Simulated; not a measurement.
**How far is this AlNi5 from the hull?**

The calculation used DFT PBE, scalar-relativistic, plane waves, PAW. Settings: cutoff 420 eV, Γ-centred meshes spaced at most about 0.3 Å⁻¹, and about 0.25 Å⁻¹ or finer for metals (2π included), Gaussian smearing. Spin is collinear.

The zero of energy is the elements' standard structures at the same level; no fitted shifts are applied.

All energies are static (0 K, no zero-point motion). Another magnetic order may lie lower.

The competitors are the elements and 7 reference phases of this chemical system (from databases or known types: Al3Ni, Al3Ni2, Al3Ni5, Al4Ni3, AlNi, AlNi2, AlNi3), relaxed at the same level; other known phases may be missing.

The candidate was reached from: Al and Ni ordered on fcc sites.

```cif
data_structure
_symmetry_space_group_name_H-M 'P 1'
_symmetry_Int_Tables_number 1
_cell_length_a 2.6088
_cell_length_b 2.6088
_cell_length_c 9.9604
_cell_angle_alpha 90.000
_cell_angle_beta 90.000
_cell_angle_gamma 90.000
_cell_volume 67.79
loop_
_atom_site_label
_atom_site_type_symbol
_atom_site_fract_x
_atom_site_fract_y
_atom_site_fract_z
_atom_site_occupancy
Al1 Al 0.00000 0.00000 0.00000 1
Ni1 Ni 0.50000 0.50000 0.16597 1
Ni2 Ni 0.50000 0.50000 0.83403 1
Ni3 Ni 0.00000 0.00000 0.33635 1
Ni4 Ni 0.50000 0.50000 0.50000 1
Ni5 Ni 0.00000 0.00000 0.66365 1
```

Problem. Where does it stand against these competitors?

Solution. Not stable. Its formation energy is -0.184 eV/atom. The lowest competing mixture at this composition is this:

```json
{"phase": "Ni", "space group": "-", "source": "element", "share of atoms": "0.3333", "ΔE_f (eV/atom)": "-0.0004"}
{"phase": "AlNi3", "space group": "Pm-3m (No. 221)", "source": "Materials Project", "share of atoms": "0.6667", "ΔE_f (eV/atom)": "-0.431"}
```

The lowest database cell of Ni (-0.0004) lies slightly below the reference, hence the non-zero entry.

The mixture lies at -0.287 eV/atom, and the candidate lies 103 meV/atom above it (104 meV/atom from unrounded values). The candidate matches no cell in the subsets of the Crystallography Open Database and the Materials Project at hand. It is metastable at best. Whether it is a true minimum wasn't tested by phonons. It carries parallel moments up to 0.6 μB.
